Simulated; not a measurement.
Consider the following.

EuZn:
```cif
data_Eu2Zn2
_chemical_formula_sum 'Eu2 Zn2'
_space_group_name_H-M_alt 'P 1'
_space_group_IT_number 1
_cell_length_a 3.72343
_cell_length_b 3.72343
_cell_length_c 7.45366
_cell_angle_alpha 90.000
_cell_angle_beta 90.000
_cell_angle_gamma 90.000
loop_
_space_group_symop_operation_xyz
  'x, y, z'
loop_
_atom_site_label
_atom_site_type_symbol
_atom_site_fract_x
_atom_site_fract_y
_atom_site_fract_z
_atom_site_occupancy
Eu1 Eu 0.00000 0.00000 0.00000 1
Zn1 Zn 0.50000 0.50000 0.25000 1
Eu2 Eu 0.00000 0.00000 0.50000 1
Zn2 Zn 0.50000 0.50000 0.75000 1
```
The run is spin-polarised.

This is the r²SCAN-relaxed structure.

**Question.** All from DFT-r²SCAN with PAW potentials, unless another level is named. Estimate the magnetic order.

**Answer.** antiferromagnetic.

The parent structure has space group Pm-3m (CsCl type); the relaxed cell shown, doubled along c by the spin order, is P4/mmm. The workflow started from a Materials Project entry (that database holds measured and hypothetical structures alike); the Crystallography Open Database files this formula in space group No. 221, but the cells were not matched. Its standing as an ambient phase is unchecked. The r²SCAN relaxation kept the symmetry of its start, as lowered by the spin order; its stability against distortions is not shown here. Magnetic state: antiferromagnetic, chosen from 3 collinear starts compared on coarse meshes (ties went to the first, and starts can fall back to one state), not a proven ground state. The 4f shell is in the valence, and the state reached may lie above the lowest one. Other orbital occupations within this spin state were not tried. No Hubbard U is applied. Scalar-relativistic: spin–orbit coupling is off unless named, which matters more the heavier the elements.

Potentials: the later of the program's two PAW sets.
